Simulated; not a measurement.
NbAs in space group I4_1md (No. 109; Nb on 4a, As on 4a) is relaxed with PBE (plane waves, PAW). What lattice parameters of the conventional cell result?

a = 3.473 Å, c = 11.750 Å.

Give the free coordinates with the occupied sites.

In one choice of origin and axes:

```
atom  site  symmetry       x       y       z
----  ----  --------  ------  ------  ------
Nb      4a      2mm.  0.0000  0.0000  0.7494
As      4a      2mm.  0.0000  0.0000  0.1676
```

Is it a metal or does it have a gap at this level?

No gap at this level.

The cell was relaxed with PBE under the symmetry of its start. The run is not spin-polarised. A small band overlap can be real or an error of a semilocal functional. Scalar-relativistic: spin–orbit coupling is off unless named, which matters more the heavier the elements.

Potentials: the earlier of the program's two PAW sets.
